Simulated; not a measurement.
TlCl (CsCl type)

```xyz
2
Lattice="3.9001 0.0000 0.0000 0.0000 3.9001 0.0000 0.0000 0.0000 3.9001" Properties=species:S:1:pos:R:3 pbc="T T T"
Tl     0.0000     0.0000     0.0000
Cl     1.9500     1.9500     1.9500
```

Level of theory: PBE (plane waves to 420 eV, PAW, scalar-relativistic). DFPT wavenumbers on a 6×6×6 k mesh, in cm⁻¹; i marks imaginary ones, q is in fractions of the reciprocal vectors of the cell shown, and the three acoustic modes at Γ are left out. The non-analytic (LO-TO) term is not included, so polar modes at Γ have their transverse values. Spin-orbit coupling is left out, though Tl is heavy. TlCl was relaxed with its symmetry unable to fall.

Task: Is the structure dynamically stable at Γ, X = (0.5, 0.0, 0.0), M = (0.5, 0.5, 0.0), R = (0.5, 0.5, 0.5)?

Result: Unstable at this level: the lowest mode is 16i cm⁻¹ at M = (0.5, 0.5, 0.0). TlCl is measured in this form, so the imaginary mode is a miss of this level unless the crystal transforms on cooling or is held by pressure.

Task: Predict the phonon wavenumbers at Γ, X = (0.5, 0.0, 0.0), M = (0.5, 0.5, 0.0), R = (0.5, 0.5, 0.5).

Result: 
```json
[
 {"q": "Γ", "wavenumbers (cm⁻¹)": "18 (×3)"},
 {"q": "X = (0.5, 0.0, 0.0)", "wavenumbers (cm⁻¹)": "7i (×2), 65, 66 (×2), 153"},
 {"q": "M = (0.5, 0.5, 0.0)", "wavenumbers (cm⁻¹)": "16i, 41 (×2), 44, 78 (×2)"},
 {"q": "R = (0.5, 0.5, 0.5)", "wavenumbers (cm⁻¹)": "39 (×3), 119 (×3)"}
]
```
